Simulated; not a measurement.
Al3Ga (Pm-3m), work and stress of cleavage

Computed with DFT PBEsol, scalar-relativistic, plane waves, PAW. Cutoff 420 eV, Γ-centred 12×12×4 k-points, Gaussian smearing of 0.15 eV. No spin polarisation. Energies are free energies at this smearing, counted from the undisturbed cell; pressure is positive in compression.

The starting cell (relaxed at this level; it needn't be the usual structure):

```
Al Ga
1.0
     0.00000   -4.03188    0.00000
     0.00000    0.00000   -4.03188
    12.09565    0.00000    0.00000
Al Ga
9 3
Direct
  0.50000 0.00000 0.08332
  0.50000 0.00000 0.41665
  0.50000 0.00000 0.74998
  0.50000 0.50000 0.24998
  0.50000 0.50000 0.58332
  0.50000 0.50000 0.91665
  0.00000 0.50000 0.08332
  0.00000 0.50000 0.41665
  0.00000 0.50000 0.74998
  0.00000 0.00000 0.91665
  0.00000 0.00000 0.24998
  0.00000 0.00000 0.58332
```

The cut lies on the cell's a–b face, a (1 0 0) plane (indices in the standard cell, whose axes needn't be the Cartesian ones shown) of area 16.26 Å², between layers 2.02 Å apart. Vector c is lengthened by d along the normal with the atoms' Cartesian places fixed: one unrelaxed cut a cell. The traction is positive where the two halves pull on each other.

```
d (Å) energy (J/m²) traction (GPa)
-0.30           0.25           -19.5
 0.00           0.00             0.0
 0.25           0.11             8.0
 0.50           0.36            11.4
 1.00           0.92             9.8
 1.50           1.32             6.4
 2.00           1.57             3.7
 3.00           1.78             0.9
 4.50           1.83             0.0
 6.00           1.83             0.0
```

Task: What are the work of separation and the cleavage stress, and do they fit the universal binding curve?

Result: The energy levels off near W ≈ 1.83 J/m² (the traction is down to 0.0 GPa), the energy of the two unrelaxed faces, 0.91 J/m² each on average. The largest sampled traction is 11.4 GPa at d = 0.50 Å, and a parabola through it and its two neighbours peaks at σ_max ≈ 12.2 GPa, d ≈ 0.68 Å. The curve E = W[1 − (1 + d/ℓ)exp(−d/ℓ)] peaks in traction at d = ℓ with σ_max = W/(eℓ); with 1 J/m² per Å = 10 GPa this W and σ_max give ℓ = 0.55 Å. A parabola through that curve at the same three d peaks at 0.63 Å, against 0.68 Å here, a fair fit. Real crystals break at far lower stress, because cracks concentrate it, and on the plane of lowest W, which needn't be this one.

The cut is rigid; relaxing the faces lowers these energies and usually the stresses.

In a metal these slopes depend on the k mesh and the smearing.

Cost: 10 runs of about 18 core-minutes in all, on AMD EPYC 7R43 (Zen 3) (shared hosts).